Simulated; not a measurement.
BeO:
```
BeO
1.0
    2.66480     0.00000     0.00000
   -1.33240     2.30779     0.00000
    0.00000     0.00000     4.32949
Be O
2 2
Direct
  0.33333   0.66667   0.99998
  0.66667   0.33333   0.49998
  0.33333   0.66667   0.37752
  0.66667   0.33333   0.87752
```

Relaxed with LDA. Special points in fractions of this cell's reciprocal vectors: Γ (0.000, 0.000, 0.000); M (0.500, 0.000, 0.000); K (0.333, 0.333, 0.000); A (0.000, 0.000, 0.500); L (0.500, 0.000, 0.500); H (0.333, 0.333, 0.500).

List the band energies nearest the valence-band maximum at these points for LDA (plane waves, PAW).

In eV from the valence-band maximum; about four levels below and three above (degenerate sets whole), none deeper than 8.9 eV; points with the same levels are listed once.

| k | below | above |
|---|---|---|
| Γ | -1.06 -1.06 -0.03 -0.03 0.00 | 7.94 11.86 14.25 14.25 |
| M | -3.53 -2.80 -2.09 -0.98 | 9.70 10.18 13.68 |
| K | -3.83 -3.83 -3.07 -2.49 -2.49 | 8.89 12.89 14.61 14.61 |
| A | -0.56 -0.56 -0.56 -0.56 | 10.11 10.11 14.70 14.70 |
| L | -1.97 -1.97 -1.82 -1.82 | 8.98 8.98 14.62 14.62 |
| H | -4.56 -4.56 -1.35 -1.35 | 11.59 11.59 12.15 12.15 |

Space group P6_3mc (wurtzite). Symmetry was held in the LDA relaxation; phonons on a q-mesh show no instability.

Potentials: the earlier of the program's two PAW sets. The files were generated under PBE; for other functionals the program regenerates the frozen cores, and for LDA and PBEsol the local potential too.
